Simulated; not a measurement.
With r²SCAN (plane waves, PAW), O in the α-O2 structure (C2/m) relaxes to a = 4.686 Å, b = 3.452 Å, c = 4.300 Å, β = 116.6°.

The Kohn–Sham gap is 2.65 eV (indirect). The magnetic state found is antiferromagnetic.

Symmetry was held in the r²SCAN relaxation, as lowered by the spin order. Magnetic state: antiferromagnetic, chosen from 5 collinear starts compared on coarse meshes (ties went to the first, and starts can fall back to one state), not a proven ground state. Textbook magnetic order: antiferromagnetic. The substance is a gas or liquid at ambient conditions; this is its low-temperature solid. Other orbital occupations within this spin state were not tried. No Hubbard U is applied. A crystal of weakly bound units computed without a dispersion correction: the cell and the soft elastic constants depend strongly on that.

Potentials: the earlier of the program's two PAW sets. The files were generated under PBE; for other functionals the program regenerates the frozen cores, and for LDA and PBEsol the local potential too.
